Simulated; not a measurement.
Input file for the program:

Input:
```yaml
crystal:
  lattice:
    - [3.8542040936, 0.0, 0.0]
    - [0.0, 3.8542040936, 0.0]
    - [0.0, 0.0, 3.8542040936]
  atoms:
    - { symbol: Sr, position: [0.0, 0.0, 0.0] }
    - { symbol: Ti, position: [0.5, 0.5, 0.5] }
    - { symbol: O, position: [0.0, 0.5, 0.5] }
    - { symbol: O, position: [0.5, 0.5, 0.0] }
    - { symbol: O, position: [0.5, 0.0, 0.5] }
kpoints:
  mp_grid: { grid: [7, 7, 7] }
  band_path:
    path:
      - [[0.0, 0.0, 0.0], [0.0, 0.5, 0.0], [0.5, 0.5, 0.0], [0.0, 0.0, 0.0], [0.5, 0.5, 0.5], [0.0, 0.5, 0.0]]  # Γ-X-M-Γ-R-X
      - [[0.5, 0.5, 0.5], [0.5, 0.5, 0.0]]  # R-M
      - [VBM, CBM]
    npoints: 18
basis: { xc_grid: 2 }
hamiltonian:
  xc: lda
  pseudopotentials: { kind: paw }
scf:
  n_extra_bands: 10
  convergence: { dr2_threshold: 0.0000000001 }
  occupations: { method: fixed }
checkpoint: { write: static.run }
output:
  forces: true
  stress: true
  eigenvalues: true
  cutoff_correction: 700 eV
  dos:
    e_range: [-15.0, 12.0]
    de: 0.05
    nscf_kmesh: { grid: [11, 11, 11] }
    projected: { site_lists: { cell: [O, Sr, Ti] } }
```

Output (shortened):

```
Pseudopotential: Sr, paw, valence charge 10
Pseudopotential: Ti, paw, valence charge 12
Pseudopotential: O, paw, valence charge 6
Functional definition: SPW92
Crystal: 5 atoms, lattice volume = 57.254 Å³
Basis set: ecut = 420 eV, 1141 PW (Γ), exchange–correlation on 54×54×54 points (8 copies of the dense FFT grid, shifted against one another)
Bands: 30, of which v1, the nominal top of the filled ones, is band 20 counted from 1 (19 counted from 0)
Symmetry: 48 space group operations
Space group: Pm-3m (ITA 221), of the structure as read, at distance tolerance 3.9e-5 Å
k-points: 20 of 343
SCF iter   1: F=—  HF=-7569.464560 eV  |F-HF|=—  |Δ(HF+E_count)|=         —  Δρ=1.87e-2  dr2=1.85e-1  ethr=1.77e-3  ⟨swp⟩=4.8  Hψ=2475  notcnv=0  defer=137
preconditioner: auto → Resta (q_TF=auto, 2.570 Å⁻¹)
SCF iter   2: F=—  HF=-7569.433395 eV  |F-HF|=—  |Δ(HF+E_count)|=   3.12e-2  Δρ=9.43e-3  dr2=3.91e-2  ethr=4.62e-4  ⟨swp⟩=2.1  Hψ=966  notcnv=0  defer=144
SCF iter   3: F=—  HF=-7569.425644 eV  |F-HF|=—  |Δ(HF+E_count)|=   7.75e-3  Δρ=2.95e-3  dr2=3.37e-3  ethr=9.76e-5  ⟨swp⟩=2.1  Hψ=771  notcnv=0  defer=144
SCF iter   4: F=—  HF=-7569.424757 eV  |F-HF|=—  |Δ(HF+E_count)|=   8.87e-4  Δρ=7.40e-4  dr2=1.46e-4  ethr=8.42e-6  ⟨swp⟩=2.0  Hψ=737  notcnv=0  defer=151
SCF iter   5: F=—  HF=-7569.424729 eV  |F-HF|=—  |Δ(HF+E_count)|=   2.78e-5  Δρ=1.11e-4  dr2=7.61e-6  ethr=3.66e-7  ⟨swp⟩=1.8  Hψ=657  notcnv=0  defer=122
SCF iter   6: F=—  HF=-7569.424727 eV  |F-HF|=—  |Δ(HF+E_count)|=   2.43e-6  Δρ=3.23e-5  dr2=3.87e-7  ethr=1.90e-8  ⟨swp⟩=2.3  Hψ=834  notcnv=0  defer=86
SCF iter   7: F=—  HF=-7569.424728 eV  |F-HF|=—  |Δ(HF+E_count)|=   1.20e-6  Δρ=4.06e-6  dr2=1.15e-8  ethr=9.66e-10  ⟨swp⟩=2.4  Hψ=897  notcnv=0  defer=85
SCF iter   8: F=—  HF=-7569.424728 eV  |F-HF|=—  |Δ(HF+E_count)|=   1.11e-9  Δρ=8.51e-7  dr2=3.76e-10  ethr=2.87e-11  ⟨swp⟩=2.0  Hψ=740  notcnv=0  defer=85
SCF iter   9: F=-7569.424728 eV  HF=-7569.424728 eV  |F-HF|=6.37e-12  |Δ(HF+E_count)|=  1.27e-11  Δρ=1.50e-7  dr2=1.01e-11  ethr=1.00e-12  ⟨swp⟩=12.3  Hψ=3438  notcnv=0
SCF 1 converged in 9 iterations: F = -7569.424728 eV  dr2 = 1.01e-11
NSCF: frozen V_eff on 20 k-points
NSCF: frozen V_eff on 20 k-points
NSCF: frozen V_eff on 20 k-points
NSCF: frozen V_eff on 20 k-points
NSCF: frozen V_eff on 4 k-points
NSCF: frozen V_eff on 6 k-points
NSCF: frozen V_eff on 6 k-points
NSCF: frozen V_eff on 6 k-points
NSCF: frozen V_eff on 6 k-points
NSCF: frozen V_eff on 3 k-points
NSCF: frozen V_eff on 129 k-points
NSCF: frozen V_eff on 56 k-points
SCF converged after 9 iterations
Free energy (F): -7569.424728 eV
Harris-Foulkes:  -7569.424728 eV  (|F-HF|=6.37e-12)
Internal energy: -7569.424728 eV  (E = F + TS)
E sigma→0 (E₀):  -7569.424728 eV
Estimated correction to a cutoff of 700 eV: -0.026855 eV
Fermi energy:    10.100697 eV
--- Per-component energies (eV) ---
  E_band       = -191.939720
  E_kinetic    = 1047.717382
  E_local      = -2339.211929  (includes V_loc(G=0)·N_el)
  E_nonlocal   = 361.878936
  E_hartree    = 814.411881
  E_xc         = -490.597258
  E_vxc        = -569.508026  (∫ρ·V_xc dr)
  E_paw        = -4035.134606  (= ΣΔE_a)
  E_vpaw       = -321.647681  (= ΣTr[D̂ρ^β])
  E_aug_tail   = 0.007741  (compensation charges beyond the density's cutoff)
  E_ewald      = -2929.407726
  E_core_change = 0.910850  (= ΣΔE_core)
  E_smearing   =  0.000000  (= −TS)
  E_closure    = 0.000000  (closes the sum)
  Σ components = -7569.424728   (vs F -7569.424728, Δ=0.00e0)
  [band-id]    e_kinetic+e_local+e_nonlocal+2·e_hartree+e_vxc+e_vpaw+e_augmentation_tail = -191.939814   (vs E_band -191.939720, Δ=-9.46e-5)
--- Forces (eV/Å), atoms counted from 1 ---
  atom   1  Sr     0.00000000     0.00000000     0.00000000
  atom   2  Ti     0.00000000     0.00000000     0.00000000
  atom   3  O      0.00000000     0.00000000     0.00000000
  atom   4  O      0.00000000     0.00000000     0.00000000
  atom   5  O      0.00000000     0.00000000     0.00000000
  max |Σ_I F_I| component: 0.0 eV/Å
--- Stress (GPa, compression-positive) ---
       -0.005827       0.000000       0.000000
        0.000000      -0.005827       0.000000
        0.000000       0.000000      -0.005827
  P = ⅓ Tr σ = -0.0058 GPa (-0.058 kbar)
--- Band table (eV; the first three rows and the last of 20) ---
  k-point 0: bands = ["-45.4509", "-22.2251", "-22.0669", "-22.0669", "-22.0669", "-7.1085", "-6.0528", "-6.0528", "-4.2729", "-4.2729", "-4.2729", "7.3139", "7.3139", "7.3139", "8.9135", "8.9135", "8.9135", "9.8499", "9.8499", "9.8499", "12.0228", "12.0228", …
  k-point 1: bands = ["-45.4505", "-22.2430", "-22.0662", "-22.0662", "-22.0594", "-7.1270", "-6.0506", "-6.0436", "-4.2619", "-4.2619", "-4.1120", "7.0316", "7.2902", "7.2902", "8.6336", "8.6336", "8.7177", "9.2259", "9.7216", "9.7216", "12.0575", "12.5118", …
  k-point 2: bands = ["-45.4498", "-22.2817", "-22.0644", "-22.0644", "-22.0440", "-7.2473", "-6.0231", "-5.8920", "-4.2372", "-4.2372", "-3.8094", "6.3645", "7.2430", "7.2430", "8.1038", "8.1038", "8.2247", "8.3284", "9.5563", "9.5563", "12.1380", "13.4102", …
  k-point 19: bands = ["-45.4461", "-22.1587", "-22.1415", "-22.1415", "-22.1334", "-5.8409", "-5.6653", "-5.6653", "-4.5288", "-4.5288", "-4.3807", "5.5631", "5.9353", "5.9353", "6.2175", "6.3415", "6.3415", "10.0078", "10.0078", "10.1007", "14.7493", …
```

Cost: about 28 core-seconds (a rough figure) on shared cores.

Symmetry was held in the LDA relaxation. At this level the phase is dynamically unstable (imaginary phonons). The run is not spin-polarised. Scalar-relativistic: spin–orbit coupling is off unless named, which matters more the heavier the elements.

Potentials: the later of the program's two PAW sets.

The program is a plane-wave DFT code.
